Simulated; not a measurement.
ZrC:
```
ZrC
1.0
    4.57418     0.00000     0.00000
    0.00000     4.57418     0.00000
    0.00000     0.00000     4.57418
Zr C
3 3
Direct
  0.00000   0.50000   0.50000
  0.50000   0.00000   0.50000
  0.50000   0.50000   0.00000
  0.50000   0.00000   0.00000
  0.00000   0.50000   0.00000
  0.00000   0.00000   0.50000
```

Relaxed with PBEsol. Special points in fractions of this cell's reciprocal vectors: Γ (0.000, 0.000, 0.000); X (0.000, 0.500, 0.000); M (0.500, 0.500, 0.000); R (0.500, 0.500, 0.500).

Task: List the band energies nearest the Fermi level at these points for DFT-PBEsol with PAW potentials.

Result: In eV from the Fermi level; about four levels below and three above (degenerate sets whole), none deeper than 8.9 eV; points with the same levels are listed once.

```tsv
k	below	above
Γ	-1.43 -1.43 -1.43 -0.95 -0.95 -0.95	0.55 0.55 0.55
X	-0.55 -0.34 -0.34 -0.18	0.06 0.06 1.61 1.61
M	-1.19 -1.19 -0.68 -0.02	0.84 0.84 1.81
R	-4.07 -4.07 -4.07 -3.10 -3.10 -3.10	0.31 0.31 0.31
```

Space group Pm-3m. The start of the workflow was typed in or built on a structure type; neither database checked (COD, Materials Project) lists it. It is not the phase usual at ambient conditions (space group No. 225). Symmetry was held in the PBEsol relaxation. At this level the phase is dynamically unstable (imaginary phonons). The run is not spin-polarised. Its formation energy is positive at this level, so the cell may be metastable or incomplete. Scalar-relativistic: spin–orbit coupling is off unless named, which matters more the heavier the elements.

Potentials: the earlier of the program's two PAW sets. The files were generated under PBE; for other functionals the program regenerates the frozen cores, and for LDA and PBEsol the local potential too.
